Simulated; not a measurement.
CaF$_{2}$ in space group Pnma (No. 62; Ca on 4c, F on 4c, F on 4c), PBEsol (plane waves, PAW). The conduction-band minimum lies at Γ, with 1 equivalent valley. Second derivatives d²E/dk² of the lowest band at one valley (eV·Å²), along Cartesian directions:

| direction | d²E/dk² |
|---|---|
| [100] | 14.84 |
| [010] | 14.38 |
| [001] | 13.53 |
| [110] | 14.61 |
| [101] | 14.18 |
| [011] | 13.95 |

Task: Find the principal effective masses, the density-of-states mass and the conductivity mass.

Result: Off-diagonal terms follow from H_xy = H[110] − (H_xx + H_yy)/2, and m*/mₑ = 7.620 eV·Å² over each eigenvalue: 0.51, 0.53, 0.56. One valley's DOS mass (m₁m₂m₃)^(1/3) = 0.54, conductivity mass 3/(Σ 1/mᵢ) = 0.53 mₑ.

Task: What effective density of states Nc follows at 300 K for parabolic valleys?

Result: Nc = 2.509e19 × 1 × (0.54)^(3/2) ≈ 1.0e19 cm⁻³.

The workflow started from a Materials Project entry (that database holds measured and hypothetical structures alike); the Crystallography Open Database copy checked does not list it. It is not the phase usual at ambient conditions (space group No. 225). Symmetry was held in the PBEsol relaxation; whether a distortion lowers the energy is not shown.

Potentials: the earlier of the program's two PAW sets. The files were generated under PBE; for other functionals the program regenerates the frozen cores, and for LDA and PBEsol the local potential too.

Edges and masses are those of Kohn–Sham bands, whose gap is no quasiparticle gap.
